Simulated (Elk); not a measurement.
# Polar Kerr spectrum of GdCd (Pm-3m)

```
CELL_PARAMETERS angstrom
3.75959 0.00000 0.00000
0.00000 3.75959 0.00000
0.00000 0.00000 3.75959
ATOMIC_POSITIONS crystal
Gd 0.50000 0.50000 0.50000
Cd 0.00000 0.00000 0.00000
```

The source of the geometry is a structure from the Materials Project; atoms and cell stay fixed.

Functional, mesh and filling: LDA, 7×7×7 k mesh, Fermi–Dirac smearing of 0.05 eV. Elk is version 11.2.3 with local patches, all-electron APW+lo. Site moments are integrated in spheres about the atoms. Seed fields start moments on Gd1↓.

Spin–orbit coupling is on, with moments along z. The ground state is converged again, to looser thresholds, on a 10×10×10 mesh, where the moments are read and the optical conductivity of independent particles is summed with a Lorentzian width of 0.3 eV and a Drude term of the same width. θ + iε = −σxy/(σxx √(1 + 4πiσxx/ω)) for light along z, polarised along x, and the spin magnetisation along +z, which has the majority spins' angular momentum along −z.

```json
{"ħω (eV)": "0.40", "rotation θ (°)": "-0.075", "ellipticity ε (°)": "+0.034", "Re σxx (10¹⁵ s⁻¹)": "4.35", "ω Im σxy (10³⁰ s⁻²)": "+0.029"}
{"ħω (eV)": "0.60", "rotation θ (°)": "-0.123", "ellipticity ε (°)": "+0.062", "Re σxx (10¹⁵ s⁻¹)": "4.03", "ω Im σxy (10³⁰ s⁻²)": "+0.043"}
{"ħω (eV)": "0.80", "rotation θ (°)": "-0.230", "ellipticity ε (°)": "+0.005", "Re σxx (10¹⁵ s⁻¹)": "4.11", "ω Im σxy (10³⁰ s⁻²)": "+0.115"}
{"ħω (eV)": "1.00", "rotation θ (°)": "-0.244", "ellipticity ε (°)": "-0.174", "Re σxx (10¹⁵ s⁻¹)": "4.26", "ω Im σxy (10³⁰ s⁻²)": "+0.205"}
{"ħω (eV)": "1.20", "rotation θ (°)": "-0.083", "ellipticity ε (°)": "-0.282", "Re σxx (10¹⁵ s⁻¹)": "4.18", "ω Im σxy (10³⁰ s⁻²)": "+0.143"}
{"ħω (eV)": "1.40", "rotation θ (°)": "+0.050", "ellipticity ε (°)": "-0.204", "Re σxx (10¹⁵ s⁻¹)": "3.97", "ω Im σxy (10³⁰ s⁻²)": "+0.024"}
{"ħω (eV)": "1.60", "rotation θ (°)": "+0.024", "ellipticity ε (°)": "-0.133", "Re σxx (10¹⁵ s⁻¹)": "3.88", "ω Im σxy (10³⁰ s⁻²)": "+0.023"}
{"ħω (eV)": "1.80", "rotation θ (°)": "-0.012", "ellipticity ε (°)": "-0.195", "Re σxx (10¹⁵ s⁻¹)": "3.86", "ω Im σxy (10³⁰ s⁻²)": "+0.069"}
{"ħω (eV)": "2.00", "rotation θ (°)": "+0.115", "ellipticity ε (°)": "-0.289", "Re σxx (10¹⁵ s⁻¹)": "3.73", "ω Im σxy (10³⁰ s⁻²)": "-0.007"}
{"ħω (eV)": "2.20", "rotation θ (°)": "+0.285", "ellipticity ε (°)": "-0.208", "Re σxx (10¹⁵ s⁻¹)": "3.63", "ω Im σxy (10³⁰ s⁻²)": "-0.164"}
{"ħω (eV)": "2.39", "rotation θ (°)": "+0.355", "ellipticity ε (°)": "-0.056", "Re σxx (10¹⁵ s⁻¹)": "3.54", "ω Im σxy (10³⁰ s⁻²)": "-0.259"}
{"ħω (eV)": "2.59", "rotation θ (°)": "+0.327", "ellipticity ε (°)": "+0.120", "Re σxx (10¹⁵ s⁻¹)": "3.60", "ω Im σxy (10³⁰ s⁻²)": "-0.304"}
{"ħω (eV)": "2.79", "rotation θ (°)": "+0.191", "ellipticity ε (°)": "+0.199", "Re σxx (10¹⁵ s⁻¹)": "3.76", "ω Im σxy (10³⁰ s⁻²)": "-0.249"}
{"ħω (eV)": "2.99", "rotation θ (°)": "+0.128", "ellipticity ε (°)": "+0.169", "Re σxx (10¹⁵ s⁻¹)": "3.80", "ω Im σxy (10³⁰ s⁻²)": "-0.186"}
{"ħω (eV)": "3.19", "rotation θ (°)": "+0.116", "ellipticity ε (°)": "+0.201", "Re σxx (10¹⁵ s⁻¹)": "3.68", "ω Im σxy (10³⁰ s⁻²)": "-0.178"}
{"ħω (eV)": "3.39", "rotation θ (°)": "+0.048", "ellipticity ε (°)": "+0.232", "Re σxx (10¹⁵ s⁻¹)": "3.64", "ω Im σxy (10³⁰ s⁻²)": "-0.121"}
{"ħω (eV)": "3.59", "rotation θ (°)": "-0.042", "ellipticity ε (°)": "+0.212", "Re σxx (10¹⁵ s⁻¹)": "3.69", "ω Im σxy (10³⁰ s⁻²)": "-0.020"}
{"ħω (eV)": "3.79", "rotation θ (°)": "-0.057", "ellipticity ε (°)": "+0.127", "Re σxx (10¹⁵ s⁻¹)": "3.64", "ω Im σxy (10³⁰ s⁻²)": "+0.036"}
{"ħω (eV)": "3.99", "rotation θ (°)": "+0.008", "ellipticity ε (°)": "+0.107", "Re σxx (10¹⁵ s⁻¹)": "3.46", "ω Im σxy (10³⁰ s⁻²)": "-0.025"}
{"ħω (eV)": "4.19", "rotation θ (°)": "+0.030", "ellipticity ε (°)": "+0.186", "Re σxx (10¹⁵ s⁻¹)": "3.27", "ω Im σxy (10³⁰ s⁻²)": "-0.052"}
{"ħω (eV)": "4.39", "rotation θ (°)": "-0.041", "ellipticity ε (°)": "+0.255", "Re σxx (10¹⁵ s⁻¹)": "3.17", "ω Im σxy (10³⁰ s⁻²)": "+0.019"}
{"ħω (eV)": "4.59", "rotation θ (°)": "-0.155", "ellipticity ε (°)": "+0.234", "Re σxx (10¹⁵ s⁻¹)": "3.05", "ω Im σxy (10³⁰ s⁻²)": "+0.139"}
{"ħω (eV)": "4.79", "rotation θ (°)": "-0.197", "ellipticity ε (°)": "+0.135", "Re σxx (10¹⁵ s⁻¹)": "3.00", "ω Im σxy (10³⁰ s⁻²)": "+0.181"}
{"ħω (eV)": "4.99", "rotation θ (°)": "-0.114", "ellipticity ε (°)": "+0.081", "Re σxx (10¹⁵ s⁻¹)": "3.07", "ω Im σxy (10³⁰ s⁻²)": "+0.103"}
{"ħω (eV)": "5.19", "rotation θ (°)": "-0.054", "ellipticity ε (°)": "+0.184", "Re σxx (10¹⁵ s⁻¹)": "3.18", "ω Im σxy (10³⁰ s⁻²)": "+0.020"}
{"ħω (eV)": "5.39", "rotation θ (°)": "-0.159", "ellipticity ε (°)": "+0.334", "Re σxx (10¹⁵ s⁻¹)": "3.29", "ω Im σxy (10³⁰ s⁻²)": "+0.115"}
{"ħω (eV)": "5.59", "rotation θ (°)": "-0.394", "ellipticity ε (°)": "+0.354", "Re σxx (10¹⁵ s⁻¹)": "3.40", "ω Im σxy (10³⁰ s⁻²)": "+0.448"}
{"ħω (eV)": "5.79", "rotation θ (°)": "-0.626", "ellipticity ε (°)": "+0.180", "Re σxx (10¹⁵ s⁻¹)": "3.42", "ω Im σxy (10³⁰ s⁻²)": "+0.866"}
{"ħω (eV)": "5.99", "rotation θ (°)": "-0.687", "ellipticity ε (°)": "-0.102", "Re σxx (10¹⁵ s⁻¹)": "3.30", "ω Im σxy (10³⁰ s⁻²)": "+0.988"}
{"ħω (eV)": "6.19", "rotation θ (°)": "-0.601", "ellipticity ε (°)": "-0.394", "Re σxx (10¹⁵ s⁻¹)": "3.05", "ω Im σxy (10³⁰ s⁻²)": "+0.737"}
{"ħω (eV)": "6.39", "rotation θ (°)": "-0.298", "ellipticity ε (°)": "-0.549", "Re σxx (10¹⁵ s⁻¹)": "2.77", "ω Im σxy (10³⁰ s⁻²)": "+0.182"}
{"ħω (eV)": "6.59", "rotation θ (°)": "-0.085", "ellipticity ε (°)": "-0.437", "Re σxx (10¹⁵ s⁻¹)": "2.53", "ω Im σxy (10³⁰ s⁻²)": "-0.095"}
{"ħω (eV)": "6.78", "rotation θ (°)": "-0.049", "ellipticity ε (°)": "-0.324", "Re σxx (10¹⁵ s⁻¹)": "2.28", "ω Im σxy (10³⁰ s⁻²)": "-0.115"}
{"ħω (eV)": "6.98", "rotation θ (°)": "-0.036", "ellipticity ε (°)": "-0.302", "Re σxx (10¹⁵ s⁻¹)": "1.98", "ω Im σxy (10³⁰ s⁻²)": "-0.130"}
```

Question: What spin and orbital moments go with this spectrum?

Answer: Site moments (μB): Gd1 -6.95, Cd2 -0.02. Cell moment -7.24 μB. Orbital moments in the spheres (μB, signed like the spin moments): Gd1 -0.314, Cd2 +0.002.

Elk makes no search for lower states. An unnamed-code run of the same cell ends with similar spin moments, but no second code checked the orbital moments or the optical spectrum, which moves with the basis, the empty states and the mesh. Without U a semilocal functional puts the f levels too near the Fermi level, which can change moments and the order of magnetic states; site and cell moments are spin moments. With open f shells a run can end in a state that isn't the lowest. Elk adds the coupling by second variation, which makes splittings of heavy p states low. These are results for the start and cell typed. The real compound can order otherwise, in a larger cell, or not at all, since semilocal functionals at zero temperature often overstate magnetism.

Run time: the Elk run behind this (2 atoms in its input) took 3.4 min on 2 threads of Arm Neoverse V1. The command was `OMP_NUM_THREADS=2 elk`. The host was shared with other jobs, which can slow a run.
